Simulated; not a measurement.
LuBi (rock salt, Fm-3m) at seven volumes, the unnamed program at the LDA level (PAW), scaled uniformly. One row is withheld.

```
V (Å³/atom)  P (GPa)
-----------  -------
25.337          7.59
26.173          4.66
27.008          2.15
27.843          0.00
28.678         -1.84
29.514         -3.41
30.349             ?
```

Problem. Fit the shown pressures and predict the withheld one.

Solution. P = (3/2)B₀(x^(7/2) − x^(5/2))[1 + (3/4)(B′ − 4)(x − 1)] with x = (V₀/V)^(2/3). Least squares on the six rows gives V₀ = 27.844 Å³/atom, B₀ = 66.1 GPa, B′ = 4.15. At V = 30.349, x = 0.9442 and P = -4.76 GPa. The run itself gave -4.76 GPa.

The first step of the workflow began from a Materials Project structure, measured or hypothetical; the Crystallography Open Database copy checked does not list it. Whether it is the stable phase at ambient conditions was not checked. Symmetry was held in the LDA relaxation; of distortions, only those at the zone centre were tested. Scalar-relativistic: spin–orbit coupling is off unless named, which matters more the heavier the elements.

Potentials: the later of the program's two PAW sets.
